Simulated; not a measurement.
Al2ZnTe4 in space group I-4 (No. 82; Al on 2d, Al on 2b, Zn on 2a, Te on 8g) at seven volumes, plane-wave PAW PBEsol, shape and atoms relaxed at each. One row is withheld.

```tsv
V (Å³/atom)	P (GPa)
27.207	4.15
28.104	2.52
29.001	1.14
29.898	0.00
30.795	-0.93
31.692	-1.70
32.589	?
```

Question: Fit the shown pressures and predict the withheld one.

Answer: P = (3/2)B₀(x^(7/2) − x^(5/2))[1 + (3/4)(B′ − 4)(x − 1)] with x = (V₀/V)^(2/3). Least squares on the six rows gives V₀ = 29.906 Å³/atom, B₀ = 34.2 GPa, B′ = 5.27. At V = 32.589, x = 0.9443 and P = -2.34 GPa. The run itself gave -2.37 GPa.

The first step of the workflow began from a Materials Project structure, measured or hypothetical; the Crystallography Open Database files this formula in space group No. 82, but the cells were not matched. Its standing as an ambient phase is unchecked. Symmetry was held in the PBEsol relaxation; whether a distortion lowers the energy is not shown. Scalar-relativistic: spin–orbit coupling is off unless named, which matters more the heavier the elements.

Potentials: the later of the program's two PAW sets.
